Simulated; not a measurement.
Values for one crystal, relaxed and computed with plane-wave PAW PBEsol; other levels are named.

| Property | Value |
|---|---|
| Volume per atom | 12.64 Å³ |
| Electronic character | metallic (no gap) |
| Bulk modulus (Birch–Murnaghan fit) | 166 GPa |
| Highest zone-centre frequency | 417 cm^-1 |
| Zone-centre stability | no imaginary mode at Γ |
| Hill bulk and shear moduli | 166 and 55.6 GPa |
| Gap with spin–orbit coupling | none (metallic) |

Pick the material that matches.
A. BeAu, P2_13 (Be on 4a, Au on 4a)
B. ScAu, CsCl type
C. Be12Mo, I4/mmm (Be on 8j, Be on 8i, Be on 8f, Mo on 2a)
D. Hf2Au, MoSi2 or CaC2 type

A, BeAu, P2_13 (Be on 4a, Au on 4a)

The first step of the workflow began from a Materials Project structure, measured or hypothetical; the Crystallography Open Database files this formula in space group No. 198, but the cells were not matched. Whether it is the stable phase at ambient conditions was not checked. The cell was relaxed with PBEsol under the symmetry of its start. As this level gives no gap, shear constants depend on the k-mesh and smearing (Fermi–Dirac, 0.1 eV here). As this level gives no gap, phonon frequencies hold no LO–TO term and depend on the k-mesh and smearing (Fermi–Dirac, 0.1 eV here). Spin–orbit coupling is left out wherever it is not named.

Potentials: the later of the program's two PAW sets.
